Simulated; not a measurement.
YGeO:
```cif
data_Ge2O2Y2
_chemical_formula_sum 'Y2 Ge2 O2'
_space_group_name_H-M_alt 'P4/nmm :1'
_space_group_IT_number 129
_space_group_name_Hall 'P 4ab 2ab -1ab'
_cell_length_a 3.43324
_cell_length_b 3.43324
_cell_length_c 7.96332
_cell_angle_alpha 90.000
_cell_angle_beta 90.000
_cell_angle_gamma 90.000
loop_
_space_group_symop_operation_xyz
  'x, y, z'
  '-y+1/2, x+1/2, z'
  '-x, -y, z'
  'y+1/2, -x+1/2, z'
  'x+1/2, -y+1/2, -z'
  '-y, -x, -z'
  '-x+1/2, y+1/2, -z'
  'y, x, -z'
  '-x+1/2, -y+1/2, -z'
  'y, -x, -z'
  'x+1/2, y+1/2, -z'
  '-y, x, -z'
  '-x, y, z'
  'y+1/2, x+1/2, z'
  'x, -y, z'
  '-y+1/2, -x+1/2, z'
loop_
_atom_site_label
_atom_site_type_symbol
_atom_site_symmetry_multiplicity
_atom_site_Wyckoff_symbol
_atom_site_fract_x
_atom_site_fract_y
_atom_site_fract_z
_atom_site_occupancy
Y1 Y 2 c 0.50000 0.00000 0.33118 1
Ge1 Ge 2 a 0.00000 0.00000 0.00000 1
O1 O 2 c 0.00000 0.50000 0.38822 1
```

Relaxed at zero pressure with DFT-PBEsol with PAW potentials.

Q: The volume is raised by 3 % and shape and atoms relax at that volume. What pressure results, and how do the axes share the change?

A: -3.2 GPa; a 0.9 %, b 0.9 %, c 1.1 %; the energy rises by 5 meV/atom.

Q: Give the new structure.

A: 
Space group P4/nmm, origin choice 1 (No. 129); a = b = 3.4650 Å, c = 8.0524 Å, α = β = γ = 90.00°

```json
[
 {"atom": "Y", "site": "2c", "symmetry": "4mm", "x": "0.5000", "y": "0.0000", "z": "0.3324"},
 {"atom": "Ge", "site": "2a", "symmetry": "-4m2", "x": "0.0000", "y": "0.0000", "z": "0.0000"},
 {"atom": "O", "site": "2c", "symmetry": "4mm", "x": "0.0000", "y": "0.5000", "z": "0.3898"}
]
```

The phase is kept; no other phase was compared at this pressure.

The start of the workflow was typed in or built on a structure type; neither database checked (COD, Materials Project) lists it. Whether it is the stable phase at ambient conditions was not checked. The PBEsol relaxation kept the symmetry of its start; whether a distortion lowers the energy is not shown. The run is not spin-polarised. The volume moved by -16 % from the start of the relaxation.

Potentials: the earlier of the program's two PAW sets. The files were generated under PBE; for other functionals the program regenerates the frozen cores, and for LDA and PBEsol the local potential too.
